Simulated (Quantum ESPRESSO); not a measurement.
Simulation results for Si₇P (made-up cell), AlSi₂Ge₄P (made-up cell)

All values are calculated (Quantum ESPRESSO 7.5). Calculation on a made-up crystal cell, not a measurement: periodic Kohn-Sham density functional theory in plane waves with PseudoDojo standard norm-conserving scalar-relativistic pseudopotentials, each functional with its own files (v0.5 for PBE, v0.4.1 for LDA and PBEsol), no spin polarisation, no spin-orbit coupling, atoms not relaxed, stress positive in tension, energies less a fixed whole-eV offset for each atom's element; levels are Kohn-Sham levels at fractions of this cell's reciprocal vectors, counted from the reference band (half the neutral cell's valence electrons, rounded up) at Gamma; error bars cover cutoff and k-mesh only, not smearing or the files; added strain carries the atoms with the cell, and shear is the tensor component; each bar is the largest change over components, and at least 0.002 eV, 0.002 eV per angstrom or 0.02 GPa; energies are for the whole cell, and the offsets were chosen from early runs and are not element reference energies.

Settings shared by all entries: lattice type zincblende/diamond; functional pbe; fermi dirac smearing 0.1 eV; scf tolerance 1e-07 eV; electrons removed 0; k mesh 6 x 6 x 6, shifted by half a step.

(1) 
```cif
# cell vector a (Å): 5.5972 0.0000 0.0000
# cell vector b (Å): 0.0000 5.5972 0.0000
# cell vector c (Å): 0.0000 0.0000 5.5972
data_Si7P
_symmetry_space_group_name_H-M 'P 1'
_symmetry_Int_Tables_number 1
_cell_length_a 5.5972
_cell_length_b 5.5972
_cell_length_c 5.5972
_cell_angle_alpha 90.000
_cell_angle_beta 90.000
_cell_angle_gamma 90.000
_cell_volume 175.35
loop_
_atom_site_label
_atom_site_type_symbol
_atom_site_fract_x
_atom_site_fract_y
_atom_site_fract_z
_atom_site_occupancy
Si1 Si 0.00491 0.01170 0.00699 1
Si2 Si 0.99180 0.50874 0.48673 1
Si3 Si 0.49639 0.01104 0.51536 1
P1 P 0.50130 0.50504 0.99720 1
Si4 Si 0.25965 0.25236 0.25179 1
Si5 Si 0.24423 0.76149 0.75979 1
Si6 Si 0.74861 0.25030 0.75004 1
Si7 Si 0.75407 0.74167 0.26880 1
_calc_cutoff 599  # eV
_calc_added_strain_kind 'uniform'
_calc_added_strain -0.0081
_calc_structure_shown 'before the added strain of -0.0081'
_calc_free_energy_less_offsets 0.3321  # eV
_calc_smearing_term_minus_ts -0.0811  # eV
_calc_scf_iterations 10
_calc_pressure -4.423  # GPa
_calc_stress_xx 4.325  # GPa
_calc_stress_yy 4.477  # GPa
_calc_stress_zz 4.467  # GPa
_calc_stress_yz 0.732  # GPa
_calc_stress_xz -2.001  # GPa
_calc_stress_xy 1.444  # GPa
_calc_fermi_level 0.9123  # eV
_calc_reference_band 17
_calc_error_bar_energy 0.0126  # eV
_calc_error_bar_stress 0.1279  # GPa
_calc_error_bar_force 0.01683  # eV/angstrom
_calc_error_bar_next_band_up 0.002  # eV
_calc_error_bar_fermi_level 0.0127  # eV
_calc_error_bars_from 'tighter rerun of a related cell'
```

Atoms:
| atoms element | atom site | atom energy offset (eV) |
| --- | --- | --- |
| Si | 1 | -115 |
| Si | 2 | -115 |
| Si | 3 | -115 |
| P | 4 | -189 |
| Si | 5 | -115 |
| Si | 6 | -115 |
| Si | 7 | -115 |
| Si | 8 | -115 |

Forces:
| site | x (eV/Å) | y (eV/Å) | z (eV/Å) |
| --- | --- | --- | --- |
| 1 | -0.5625 | -0.4299 | 0.2993 |
| 2 | 1.356 | -1.083 | 1.558 |
| 3 | 0.09897 | -0.7531 | -0.4695 |
| 4 | 0.07863 | 0.01037 | 0.2687 |
| 5 | -0.312 | 0.3458 | 0.1023 |
| 6 | -0.2177 | -0.3283 | -0.5954 |
| 7 | 0.5672 | 0.4343 | 0.0941 |
| 8 | -1.008 | 1.804 | -1.257 |

Levels:
| level k point | next band up (eV) |
| --- | --- |
| Gamma | 0.5737 |
| (1/2,1/2,1/2) | 1.086 |
| (0.15,0,0) | 0.7964 |
| (0,0.15,0) | 0.8205 |
| (0,0,0.15) | 0.7771 |

(2) 
```cif
# cell vector a (Å): 5.5972 0.0000 0.0000
# cell vector b (Å): 0.0000 5.5972 0.0000
# cell vector c (Å): 0.0000 0.0000 5.5972
data_Si7P
_symmetry_space_group_name_H-M 'P 1'
_symmetry_Int_Tables_number 1
_cell_length_a 5.5972
_cell_length_b 5.5972
_cell_length_c 5.5972
_cell_angle_alpha 90.000
_cell_angle_beta 90.000
_cell_angle_gamma 90.000
_cell_volume 175.35
loop_
_atom_site_label
_atom_site_type_symbol
_atom_site_fract_x
_atom_site_fract_y
_atom_site_fract_z
_atom_site_occupancy
Si1 Si 0.00491 0.01170 0.00699 1
Si2 Si 0.99180 0.50874 0.48673 1
Si3 Si 0.49639 0.01104 0.51536 1
P1 P 0.50130 0.50504 0.99720 1
Si4 Si 0.25965 0.25236 0.25179 1
Si5 Si 0.24423 0.76149 0.75979 1
Si6 Si 0.74861 0.25030 0.75004 1
Si7 Si 0.75407 0.74167 0.26880 1
_calc_cutoff 599  # eV
_calc_added_strain_kind 'uniform'
_calc_added_strain 0.0006
_calc_structure_shown 'before the added strain of 0.0006'
_calc_free_energy_less_offsets 0.4794  # eV
_calc_smearing_term_minus_ts -0.0838  # eV
_calc_scf_iterations 10
_calc_pressure -5.915  # GPa
_calc_stress_xx 5.833  # GPa
_calc_stress_yy 5.967  # GPa
_calc_stress_zz 5.946  # GPa
_calc_stress_yz 0.6475  # GPa
_calc_stress_xz -1.811  # GPa
_calc_stress_xy 1.3  # GPa
_calc_fermi_level 0.8872  # eV
_calc_reference_band 17
_calc_error_bar_energy 0.0126  # eV
_calc_error_bar_stress 0.1279  # GPa
_calc_error_bar_force 0.01683  # eV/angstrom
_calc_error_bar_next_band_up 0.002  # eV
_calc_error_bar_fermi_level 0.0127  # eV
_calc_error_bars_from 'tighter rerun of a related cell'
```

Atoms:
| atoms element | atom site | atom energy offset (eV) |
| --- | --- | --- |
| Si | 1 | -115 |
| Si | 2 | -115 |
| Si | 3 | -115 |
| P | 4 | -189 |
| Si | 5 | -115 |
| Si | 6 | -115 |
| Si | 7 | -115 |
| Si | 8 | -115 |

Forces:
| site | x (eV/Å) | y (eV/Å) | z (eV/Å) |
| --- | --- | --- | --- |
| 1 | -0.5129 | -0.4185 | 0.2696 |
| 2 | 1.261 | -1.007 | 1.47 |
| 3 | 0.09748 | -0.7131 | -0.4321 |
| 4 | 0.072 | -0.004457 | 0.264 |
| 5 | -0.3204 | 0.32 | 0.09963 |
| 6 | -0.2113 | -0.2797 | -0.5774 |
| 7 | 0.5326 | 0.3994 | 0.07497 |
| 8 | -0.9186 | 1.704 | -1.169 |

Levels:
| level k point | next band up (eV) |
| --- | --- |
| Gamma | 0.594 |
| (1/2,1/2,1/2) | 0.9755 |
| (0.15,0,0) | 0.8089 |
| (0,0.15,0) | 0.8316 |
| (0,0,0.15) | 0.788 |

(3) 
```cif
# cell vector a (Å): 5.5972 0.0000 0.0000
# cell vector b (Å): 0.0000 5.5972 0.0000
# cell vector c (Å): 0.0000 0.0000 5.5972
data_Si7P
_symmetry_space_group_name_H-M 'P 1'
_symmetry_Int_Tables_number 1
_cell_length_a 5.5972
_cell_length_b 5.5972
_cell_length_c 5.5972
_cell_angle_alpha 90.000
_cell_angle_beta 90.000
_cell_angle_gamma 90.000
_cell_volume 175.35
loop_
_atom_site_label
_atom_site_type_symbol
_atom_site_fract_x
_atom_site_fract_y
_atom_site_fract_z
_atom_site_occupancy
Si1 Si 0.00491 0.01170 0.00699 1
Si2 Si 0.99180 0.50874 0.48673 1
Si3 Si 0.49639 0.01104 0.51536 1
P1 P 0.50130 0.50504 0.99720 1
Si4 Si 0.25965 0.25236 0.25179 1
Si5 Si 0.24423 0.76149 0.75979 1
Si6 Si 0.74861 0.25030 0.75004 1
Si7 Si 0.75407 0.74167 0.26880 1
_calc_cutoff 599  # eV
_calc_added_strain_kind 'uniform'
_calc_added_strain 0.009
_calc_structure_shown 'before the added strain of 0.009'
_calc_free_energy_less_offsets 0.6617  # eV
_calc_smearing_term_minus_ts -0.08535  # eV
_calc_scf_iterations 10
_calc_pressure -7.152  # GPa
_calc_stress_xx 7.082  # GPa
_calc_stress_yy 7.203  # GPa
_calc_stress_zz 7.172  # GPa
_calc_stress_yz 0.5745  # GPa
_calc_stress_xz -1.639  # GPa
_calc_stress_xy 1.17  # GPa
_calc_fermi_level 0.8704  # eV
_calc_reference_band 17
_calc_error_bar_energy 0.0126  # eV
_calc_error_bar_stress 0.1279  # GPa
_calc_error_bar_force 0.01683  # eV/angstrom
_calc_error_bar_next_band_up 0.002  # eV
_calc_error_bar_fermi_level 0.0127  # eV
_calc_error_bars_from 'tighter rerun of a related cell'
```

Atoms:
| atoms element | atom site | atom energy offset (eV) |
| --- | --- | --- |
| Si | 1 | -115 |
| Si | 2 | -115 |
| Si | 3 | -115 |
| P | 4 | -189 |
| Si | 5 | -115 |
| Si | 6 | -115 |
| Si | 7 | -115 |
| Si | 8 | -115 |

Forces:
| site | x (eV/Å) | y (eV/Å) | z (eV/Å) |
| --- | --- | --- | --- |
| 1 | -0.4674 | -0.4087 | 0.2425 |
| 2 | 1.175 | -0.9372 | 1.389 |
| 3 | 0.09692 | -0.6771 | -0.3983 |
| 4 | 0.06593 | -0.01682 | 0.26 |
| 5 | -0.3257 | 0.2969 | 0.09512 |
| 6 | -0.2048 | -0.2366 | -0.5585 |
| 7 | 0.4992 | 0.3685 | 0.05852 |
| 8 | -0.8396 | 1.611 | -1.089 |

Levels:
| level k point | next band up (eV) |
| --- | --- |
| Gamma | 0.6202 |
| (1/2,1/2,1/2) | 0.8806 |
| (0.15,0,0) | 0.8285 |
| (0,0.15,0) | 0.8494 |
| (0,0,0.15) | 0.806 |

(4) 
```cif
# cell vector a (Å): 5.5972 0.0000 0.0000
# cell vector b (Å): 0.0000 5.5972 0.0000
# cell vector c (Å): 0.0000 0.0000 5.5972
data_Si7P
_symmetry_space_group_name_H-M 'P 1'
_symmetry_Int_Tables_number 1
_cell_length_a 5.5972
_cell_length_b 5.5972
_cell_length_c 5.5972
_cell_angle_alpha 90.000
_cell_angle_beta 90.000
_cell_angle_gamma 90.000
_cell_volume 175.35
loop_
_atom_site_label
_atom_site_type_symbol
_atom_site_fract_x
_atom_site_fract_y
_atom_site_fract_z
_atom_site_occupancy
Si1 Si 0.00491 0.01170 0.00699 1
Si2 Si 0.99180 0.50874 0.48673 1
Si3 Si 0.49639 0.01104 0.51536 1
P1 P 0.50130 0.50504 0.99720 1
Si4 Si 0.25965 0.25236 0.25179 1
Si5 Si 0.24423 0.76149 0.75979 1
Si6 Si 0.74861 0.25030 0.75004 1
Si7 Si 0.75407 0.74167 0.26880 1
_calc_cutoff 599  # eV
_calc_added_strain_kind 'uniform'
_calc_added_strain 0.0227
_calc_structure_shown 'before the added strain of 0.0227'
_calc_free_energy_less_offsets 1.034  # eV
_calc_smearing_term_minus_ts -0.08622  # eV
_calc_scf_iterations 10
_calc_pressure -8.795  # GPa
_calc_stress_xx 8.739  # GPa
_calc_stress_yy 8.845  # GPa
_calc_stress_zz 8.802  # GPa
_calc_stress_yz 0.4672  # GPa
_calc_stress_xz -1.383  # GPa
_calc_stress_xy 0.9796  # GPa
_calc_fermi_level 0.8683  # eV
_calc_reference_band 17
_calc_error_bar_energy 0.0126  # eV
_calc_error_bar_stress 0.1279  # GPa
_calc_error_bar_force 0.01683  # eV/angstrom
_calc_error_bar_next_band_up 0.002  # eV
_calc_error_bar_fermi_level 0.0127  # eV
_calc_error_bars_from 'tighter rerun of a related cell'
```

Atoms:
| atoms element | atom site | atom energy offset (eV) |
| --- | --- | --- |
| Si | 1 | -115 |
| Si | 2 | -115 |
| Si | 3 | -115 |
| P | 4 | -189 |
| Si | 5 | -115 |
| Si | 6 | -115 |
| Si | 7 | -115 |
| Si | 8 | -115 |

Forces:
| site | x (eV/Å) | y (eV/Å) | z (eV/Å) |
| --- | --- | --- | --- |
| 1 | -0.4006 | -0.3932 | 0.2044 |
| 2 | 1.047 | -0.8332 | 1.268 |
| 3 | 0.0949 | -0.6218 | -0.3465 |
| 4 | 0.05788 | -0.03645 | 0.2545 |
| 5 | -0.3295 | 0.2651 | 0.08451 |
| 6 | -0.1916 | -0.1751 | -0.527 |
| 7 | 0.446 | 0.326 | 0.03662 |
| 8 | -0.7238 | 1.469 | -0.9743 |

Levels:
| level k point | next band up (eV) |
| --- | --- |
| Gamma | 0.6847 |
| (1/2,1/2,1/2) | 0.7608 |
| (0.15,0,0) | 0.885 |
| (0,0.15,0) | 0.9015 |
| (0,0,0.15) | 0.8599 |

(5) 
```cif
# cell vector a (Å): 5.8225 -0.0149 -0.0442
# cell vector b (Å): -0.0149 5.8021 0.0287
# cell vector c (Å): -0.0442 0.0287 5.7991
data_AlSi2Ge4P
_symmetry_space_group_name_H-M 'P 1'
_symmetry_Int_Tables_number 1
_cell_length_a 5.8227
_cell_length_b 5.8022
_cell_length_c 5.7993
_cell_angle_alpha 89.432
_cell_angle_beta 90.872
_cell_angle_gamma 90.296
_cell_volume 195.89
loop_
_atom_site_label
_atom_site_type_symbol
_atom_site_fract_x
_atom_site_fract_y
_atom_site_fract_z
_atom_site_occupancy
P1 P 0.98562 0.99968 0.00562 1
Si1 Si 0.99908 0.50819 0.50330 1
Ge1 Ge 0.50306 0.99446 0.49164 1
Ge2 Ge 0.51177 0.49304 0.99793 1
Ge3 Ge 0.25790 0.24340 0.23476 1
Si2 Si 0.24779 0.74225 0.73762 1
Al1 Al 0.75713 0.24394 0.74549 1
Ge4 Ge 0.75644 0.75578 0.25586 1
_calc_cutoff 1061  # eV
_calc_added_strain_kind 'zz'
_calc_added_strain -0.0244
_calc_structure_shown 'before the added strain of -0.0244'
_calc_free_energy_less_offsets -0.5458  # eV
_calc_smearing_term_minus_ts -0.02072  # eV
_calc_scf_iterations 10
_calc_pressure -3.157  # GPa
_calc_stress_xx 3.965  # GPa
_calc_stress_yy 3.451  # GPa
_calc_stress_zz 2.054  # GPa
_calc_stress_yz 0.7137  # GPa
_calc_stress_xz -0.4729  # GPa
_calc_stress_xy -0.801  # GPa
_calc_error_bar_energy 0.002047  # eV
_calc_error_bar_stress 0.02  # GPa
_calc_error_bar_force 0.003584  # eV/angstrom
_calc_error_bars_from 'tighter rerun of a related cell'
```

Atoms:
| atoms element | atom site | atom energy offset (eV) |
| --- | --- | --- |
| P | 1 | -189 |
| Si | 2 | -115 |
| Ge | 3 | -2430 |
| Ge | 4 | -2430 |
| Ge | 5 | -2430 |
| Si | 6 | -115 |
| Al | 7 | -64 |
| Ge | 8 | -2430 |

Forces:
| site | x (eV/Å) | y (eV/Å) | z (eV/Å) |
| --- | --- | --- | --- |
| 1 | 1.007 | -0.265 | -0.7582 |
| 2 | 0.4347 | -0.6254 | -0.2057 |
| 3 | -0.4303 | 0.2041 | 0.751 |
| 4 | -0.2558 | 0.5168 | -0.782 |
| 5 | -0.7832 | 0.4235 | 0.7072 |
| 6 | 0.1823 | 0.17 | 0.5754 |
| 7 | -0.06174 | 0.2021 | -0.124 |
| 8 | -0.09294 | -0.6261 | -0.1638 |

(6) 
```cif
# cell vector a (Å): 5.8225 -0.0149 -0.0442
# cell vector b (Å): -0.0149 5.8021 0.0287
# cell vector c (Å): -0.0442 0.0287 5.7991
data_AlSi2Ge4P
_symmetry_space_group_name_H-M 'P 1'
_symmetry_Int_Tables_number 1
_cell_length_a 5.8227
_cell_length_b 5.8022
_cell_length_c 5.7993
_cell_angle_alpha 89.432
_cell_angle_beta 90.872
_cell_angle_gamma 90.296
_cell_volume 195.89
loop_
_atom_site_label
_atom_site_type_symbol
_atom_site_fract_x
_atom_site_fract_y
_atom_site_fract_z
_atom_site_occupancy
P1 P 0.98562 0.99968 0.00562 1
Si1 Si 0.99908 0.50819 0.50330 1
Ge1 Ge 0.50306 0.99446 0.49164 1
Ge2 Ge 0.51177 0.49304 0.99793 1
Ge3 Ge 0.25790 0.24340 0.23476 1
Si2 Si 0.24779 0.74225 0.73762 1
Al1 Al 0.75713 0.24394 0.74549 1
Ge4 Ge 0.75644 0.75578 0.25586 1
_calc_cutoff 1061  # eV
_calc_added_strain_kind 'zz'
_calc_added_strain -0.0223
_calc_structure_shown 'before the added strain of -0.0223'
_calc_pressure ?
_calc_stress_xx ?
_calc_stress_yy ?
```

Atoms:
| atoms element | atom site | atom energy offset (eV) |
| --- | --- | --- |
| P | 1 | -189 |
| Si | 2 | -115 |
| Ge | 3 | -2430 |
| Ge | 4 | -2430 |
| Ge | 5 | -2430 |
| Si | 6 | -115 |
| Al | 7 | -64 |
| Ge | 8 | -2430 |

Q: What pressure does the calculation give for AlSi₂Ge₄P (made-up cell) (entry 6)?
A: -3.265 GPa

Q: AlSi₂Ge₄P (made-up cell) (entry 6): stress xx?
A: 4.028 GPa

Q: AlSi₂Ge₄P (made-up cell) (entry 6): stress yy?
A: 3.518 GPa

Further results for AlSi₂Ge₄P (made-up cell) (entry 6):

* free energy less offsets: -0.5402 eV
* smearing term minus ts: -0.02074 eV
* scf iterations: 10
* stress zz: 2.249 GPa
* stress yz: 0.7024 GPa
* stress xz: -0.4628 GPa
* stress xy: -0.7905 GPa
* error bar energy: 0.002047 eV
* error bar stress: 0.02 GPa
* error bar force: 0.003584 eV/Å
* error bars from: tighter rerun of a related cell

Forces:
| site | x (eV/Å) | y (eV/Å) | z (eV/Å) |
| --- | --- | --- | --- |
| 1 | 0.9995 | -0.2619 | -0.754 |
| 2 | 0.432 | -0.6215 | -0.2053 |
| 3 | -0.4268 | 0.2056 | 0.7472 |
| 4 | -0.2535 | 0.5127 | -0.7787 |
| 5 | -0.7781 | 0.4217 | 0.7061 |
| 6 | 0.1818 | 0.1663 | 0.5712 |
| 7 | -0.06201 | 0.2012 | -0.1221 |
| 8 | -0.09289 | -0.6241 | -0.1644 |
